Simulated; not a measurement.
GaN (wurtzite, P6_3mc) at seven volumes, HSE06 in a plane-wave PAW code, shape and atoms relaxed at each. One row is withheld.

```json
[
 {"V (Å³/atom)": "10.350", "P (GPa)": "22.81", "gap on the k-mesh (eV)": "3.92"},
 {"V (Å³/atom)": "10.692", "P (GPa)": "13.98", "gap on the k-mesh (eV)": "3.68"},
 {"V (Å³/atom)": "11.033", "P (GPa)": "6.44", "gap on the k-mesh (eV)": "3.44"},
 {"V (Å³/atom)": "11.374", "P (GPa)": "-0.01", "gap on the k-mesh (eV)": "3.20"},
 {"V (Å³/atom)": "11.715", "P (GPa)": "?", "gap on the k-mesh (eV)": "?"},
 {"V (Å³/atom)": "12.056", "P (GPa)": "-10.20", "gap on the k-mesh (eV)": "2.76"},
 {"V (Å³/atom)": "12.398", "P (GPa)": "-14.20", "gap on the k-mesh (eV)": "2.54"}
]
```

Q: Fit the shown pressures and predict the withheld one.

A: P = (3/2)B₀(x^(7/2) − x^(5/2))[1 + (3/4)(B′ − 4)(x − 1)] with x = (V₀/V)^(2/3). Least squares on the six rows gives V₀ = 11.374 Å³/atom, B₀ = 198 GPa, B′ = 4.24. At V = 11.715, x = 0.9805 and P = -5.49 GPa. The run itself gave -5.50 GPa.

Q: Do the same for the gap.

A: A parabola in y = ln(V/V₀) gives E_g = 3.21 + (-7.7)y + (-1)y² eV; at y = 0.0295 that is 2.98 eV. The run gave 2.98 eV.

Symmetry was held in the HSE06 relaxation. Scalar-relativistic: spin–orbit coupling is off unless named, which matters more the heavier the elements.

Potentials: the earlier of the program's two PAW sets. The files were generated under PBE; for other functionals the program regenerates the frozen cores, and for LDA and PBEsol the local potential too.
